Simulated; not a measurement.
An input:

Input:
```yaml
crystal:
  lattice:
    - [1.6216013879, 0.9362319978, 5.2994000001]
    - [-1.6216013879, 0.9362319978, 5.2994000001]
    - [0.0, -1.8724639956, 5.2994000001]
  atoms:
    - { symbol: B, position: [0.0, 0.0, 0.0] }
    - { symbol: N, position: [0.875, 0.875, 0.875] }
    - { symbol: Ge, position: [0.5, 0.5, 0.5] }
    - { symbol: Ge, position: [0.374967, 0.374967, 0.374967] }
kpoints:
  mp_grid: { grid: [9, 9, 9] }
basis: { xc_grid: 2 }
hamiltonian:
  xc: pbe
  dispersion: d3bj
  pseudopotentials: { paw: { folder: ./paw }, kind: paw }
scf:
  occupations: { method: gaussian, width: 0.05 }
relax:
  f_tol: 0.02
  max_steps: 150
  cell: {}
output: { eigenvalues: true }
```

Problem. How many symmetry operations and irreducible k-points will the run report?

Solution. 6 operations, 85 of 729 k-points.

Problem. With a cutoff of 420 eV, how many plane waves at Γ?

Solution. 935.

It took about 80 core-seconds (a rough figure) on shared server cores.

Space group R3m. The start of the workflow was typed in or built on a structure type; neither database checked (COD, Materials Project) lists it. Its standing as an ambient phase is unchecked. The PBE+D3(BJ) relaxation kept the symmetry of its start; its stability against distortions is not shown here. Its formation energy is positive at this level, so the cell may be metastable or incomplete.

Potentials: the earlier of the program's two PAW sets.

The program is a plane-wave DFT code.
